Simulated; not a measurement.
CuCl:
```
CuCl
1.0
    3.71737     0.00000     0.00000
   -1.85869     3.21934     0.00000
    0.00000     0.00000     6.18141
Cu Cl
2 2
Direct
  0.33333   0.66667   0.00860
  0.66667   0.33333   0.50860
  0.33333   0.66667   0.37640
  0.66667   0.33333   0.87640
```

Relaxed with PBEsol. Special points in fractions of this cell's reciprocal vectors: Γ (0.000, 0.000, 0.000); M (0.500, 0.000, 0.000); K (0.333, 0.333, 0.000); A (0.000, 0.000, 0.500); L (0.500, 0.000, 0.500); H (0.333, 0.333, 0.500).

Problem. List the band energies nearest the valence-band maximum at these points for plane-wave PAW PBEsol.

Solution. In eV from the valence-band maximum; about four levels below and three above (degenerate sets whole), none deeper than 8.9 eV; points with the same levels are listed once.

```
k                          below                above
-  -----------------------------  -------------------
Γ    -0.69 -0.69 -0.06 0.00 0.00       0.60 2.88 6.56
M        -1.36 -1.31 -0.76 -0.60       3.48 3.97 4.58
K  -1.24 -1.24 -1.10 -1.02 -1.02       4.10 5.02 5.02
A        -0.38 -0.38 -0.38 -0.38  2.38 2.38 5.86 5.86
L        -1.05 -1.05 -0.98 -0.98  3.24 3.24 5.38 5.38
H        -1.34 -1.34 -0.94 -0.94  4.45 4.45 5.51 5.51
```

Space group P6_3mc (wurtzite). The workflow started from an entry of the Crystallography Open Database (COD), which files this formula under 2 space groups. It is not the phase usual at ambient conditions (space group No. 216). The PBEsol relaxation kept the symmetry of its start; of distortions, only those at the zone centre were tested. The run is not spin-polarised.

Potentials: the later of the program's two PAW sets.
